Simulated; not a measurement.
Ca₃PbO (anti-perovskite, Pm-3m) under volume change, r²SCAN (plane waves, PAW), scaled uniformly.

| V (Å³/atom) | E − E(relaxed) (meV/atom) | P (GPa) | gap on the k-mesh (eV) |
|---|---|---|---|
| 20.595 | 39.1 | 6.69 | 0.05 |
| 21.274 | 16.4 | 4.10 | 0.10 |
| 21.953 | 3.9 | 1.88 | 0.15 |
| 22.632 | 0.0 | 0.00 | 0.19 |
| 23.311 | 3.5 | -1.61 | 0.23 |
| 23.990 | 13.3 | -2.99 | 0.26 |
| 24.669 | 28.5 | -4.16 | 0.29 |

**Question.** What does a third-order Birch–Murnaghan fit give for V₀, B₀ and B′?

**Answer.** V₀ = 22.63 Å³/atom, B₀ = 58.0 GPa, B′ = 4.3.

The workflow started from an entry of the Crystallography Open Database (COD). Whether it is the stable phase at ambient conditions was not checked. The cell was relaxed with r²SCAN under the symmetry of its start; whether a distortion lowers the energy is not shown. Spin–orbit coupling is left out. The gaps are read only at the points of a 6×6×6 k-mesh and are not to be taken as the crystal's true gap: Ca₃PbO is known as a Dirac material whose bands nearly touch on the line Γ–X, which such a mesh can miss.

Potentials: the later of the program's two PAW sets.
